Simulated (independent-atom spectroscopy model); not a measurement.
Peak areas are calculated for a homogeneous solid (computed cross sections, dipole angular factors, TPP-2M paths, tabulated binding energies of the elements, no chemical shifts). The TPP-2M gap parameter is set to 0, which shortens the paths if the solid is an insulator. Listed are full shells bound by more than 14 eV, with kinetic energy above 150 eV and area above 1 % of the strongest (a doublet is listed only if both partners pass the cuts on binding and kinetic energy, and then whole if its stronger partner passes 1 %); Auger lines and the 2s levels of N, O and F are left out, and shallow levels are bands in real solids. Conditions: photon energy 1486.7 eV, 45° between source and analyser; density 4.248 g/cm³.

Problem. Which composition gives this spectrum?

```tsv
binding energy (eV)	relative intensity
47.2	23.8
49.3	1.2
82.3	10.2
88.6	1.7
532.0	46.0
638.7	100.0
649.9	51.4
685.4	8.8
769.1	39.0
1303.0	8.8
```

In this model the signal per atom, relative to the largest, is 1.00 for the peak at 638.7, 0.442 for the peak at 1303.0, 0.328 for the peak at 532.0, 0.438 for the peak at 685.4.

A. MgMn₅O₇F
B. Mg₂Mn₄O₇F₃
C. Mg₂Mn₅O₇F
D. Mg₂Mn₅O₅F

Solution. A. Assignments: 47.2 Mn 3p, 49.3 Mg 2p, 82.3 Mn 3s, 88.6 Mg 2s, 532.0 O 1s, 638.7 Mn 2p3/2, 649.9 Mn 2p1/2, 685.4 F 1s, 769.1 Mn 2s, 1303.0 Mg 1s. Intensity over signal per atom gives Mn 100.0/1.00 ≈ 100, Mg 8.8/0.442 ≈ 20, O 46.0/0.328 ≈ 140, F 8.8/0.438 ≈ 20, in the ratio 5 : 1 : 7 : 1.
